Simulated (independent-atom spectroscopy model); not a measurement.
Data sheet for HfGeTe from an independent-atom model

Density 9.879 g/cm³ (from a cell in the Crystallography Open Database); formula mass 379 g/mol; mass fractions Hf 47.1 %, Ge 19.2 %, Te 33.7 %.

**Ion backscattering.** Simulated ion backscattering from a thin film (Rutherford cross sections with L'Ecuyer screening, mean atomic weights, no energy loss or resonances); ideal resolution, and atoms about as light as the ion give no peak.

Conditions: 2 MeV ⁴He ions, scattering angle 165°.

| energy (keV) | assignment | relative intensity | kinematic factor | cross section (b/sr) |
| --- | --- | --- | --- | --- |
| 1610 | Ge | 19.9 | 0.8050 | 1.36 |
| 1768 | Te | 52.4 | 0.8839 | 3.58 |
| 1831 | Hf | 100.0 | 0.9156 | 6.84 |

**Neutron scattering length density.** Computed from tabulated neutron scattering lengths and cross sections; absorption goes as the wavelength, and magnetic scattering is left out. The compound holds a resonant absorber, so the scattering length and the 1/v rule are uncertain.

Wavelength 1.798 Å.

- Scattering length density: 3.40 × 10⁻⁶ Å⁻²
- Critical q: 0.0131 Å⁻¹
- Absorption coefficient: 1.74 cm⁻¹
- Incoherent coefficient: 0.0451 cm⁻¹
- N × coherent cross section (no crystal structure): 0.318 cm⁻¹
- 1/e length, absorption and incoherent: 5.59 mm
- X-ray scattering length density at Cu Kα (rₑNΣf₁, Henke): 65.8 × 10⁻⁶ Å⁻²
